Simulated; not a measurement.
K$_{2}$O:
```
CELL_PARAMETERS angstrom
      0.00000     3.16772     3.16772
      3.16772     0.00000     3.16772
      3.16772     3.16772     0.00000
ATOMIC_POSITIONS crystal
  K  0.25000 0.25000 0.25000
  K  0.75000 0.75000 0.75000
  O  0.00000 0.00000 0.00000
```

x, y and z are the axes in which the lattice vectors are written.

Problem. Give the high-frequency dielectric tensor and the Born effective charge tensors of the independent atoms from DFPT, DFT-PBEsol with PAW potentials.

Solution. 
ε∞:
```
3.20  0.00  0.00
0.00  3.20  0.00
0.00  0.00  3.20
```
Z* of atom 1 (K), rows: field, columns: displacement, in e:
```
1.00  0.00  0.00
0.00  1.00  0.00
0.00  0.00  1.00
```
Z* of atom 3 (O), rows: field, columns: displacement, in e:
```
-2.00   0.00   0.00
 0.00  -2.00   0.00
 0.00   0.00  -2.00
```

Space group Fm-3m (anti-fluorite). The PBEsol relaxation kept the symmetry of its start.

Potentials: the later of the program's two PAW sets.
